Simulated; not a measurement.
Relaxed-ion elastic tensor of InHO$_{2}$ in space group Pnnm (No. 58; In on 2a, H on 2c, O on 4g) in GPa (Voigt order), PBEsol in a plane-wave PAW code; density 6.25 g/cm³, 9.81 Å³ per atom.

```
 256   131   116   0.0   0.0   0.0
 131   258   108   0.0   0.0   0.0
 116   108   267   0.0   0.0   0.0
 0.0   0.0   0.0  52.9   0.0   0.0
 0.0   0.0   0.0   0.0  59.2   0.0
 0.0   0.0   0.0   0.0   0.0   101
```

Question: Is the crystal mechanically stable?

Answer: Yes: the smallest eigenvalue of C is 52.9 GPa.

Question: Work out the Voigt, Reuss and Hill averages.

Answer: K_V = 166, K_R = 166, K_H = 166; G_V = 71.0, G_R = 67.3, G_H = 69.2 GPa.

Question: Give Young's modulus, Poisson's ratio, Pugh's ratio and the universal anisotropy index.

Answer: E = 9KG/(3K + G) = 182 GPa; ν = 0.32; K/G = 2.39 (ductile by the Pugh limit of 1.75); A_U = 5G_V/G_R + K_V/K_R − 6 = 0.27.

Question: Estimate the sound speeds and the Debye temperature.

Answer: v_l = √((K + 4G/3)/ρ) = 6420 m/s, v_t = √(G/ρ) = 3330 m/s, mean 3720 m/s; Θ = (h/k)(3n/4πV)^(1/3) v_m = 518 K.

Question: Solve the Christoffel equation for the three sound speeds along x, y, z.

Answer: Eigenvalues of C_ijkl n_j n_l equal ρv². In km/s, slowest first: x 3.08, 4.01, 6.40; y 2.91, 4.01, 6.42; z 2.91, 3.08, 6.54.

Question: How much does each axis shrink under pressure?

Answer: Linear compressibilities β_i = Σ_j S_ij (j = 1 to 3): x 1.9, y 2.0, z 2.1 per TPa.

The first step of the workflow began from a Materials Project structure, measured or hypothetical; the Crystallography Open Database copy checked does not list it. COD files the formula under space group No. 31, so this cell is another polymorph or a model. Its standing as an ambient phase is unchecked. The PBEsol relaxation kept the symmetry of its start; its stability against distortions is not shown here.

Potentials: the later of the program's two PAW sets.
